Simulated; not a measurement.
Si₂Mo in space group P6/mmm (No. 191; Mo on 1a, Si on 2d) at seven volumes, PBE in a plane-wave PAW code, shape and atoms relaxed at each. One row is withheld.

```json
[
 {"V (Å³/atom)": "12.762", "P (GPa)": "19.17"},
 {"V (Å³/atom)": "13.182", "P (GPa)": "?"},
 {"V (Å³/atom)": "13.603", "P (GPa)": "5.57"},
 {"V (Å³/atom)": "14.024", "P (GPa)": "0.00"},
 {"V (Å³/atom)": "14.445", "P (GPa)": "-4.66"},
 {"V (Å³/atom)": "14.865", "P (GPa)": "-8.67"},
 {"V (Å³/atom)": "15.286", "P (GPa)": "-12.02"}
]
```

Fit the shown pressures and predict the withheld one.

P = (3/2)B₀(x^(7/2) − x^(5/2))[1 + (3/4)(B′ − 4)(x − 1)] with x = (V₀/V)^(2/3). Least squares on the six rows gives V₀ = 14.028 Å³/atom, B₀ = 167 GPa, B′ = 4.08. At V = 13.182, x = 1.0423 and P = 11.79 GPa. The run itself gave 11.77 GPa.

The cell is a constructed one: a structure type filled with these elements; neither database checked (COD, Materials Project) lists it. It is not the phase usual at ambient conditions (space group No. 139). Symmetry was held in the PBE relaxation; its stability against distortions is not shown here. The run is not spin-polarised.

Potentials: the later of the program's two PAW sets.
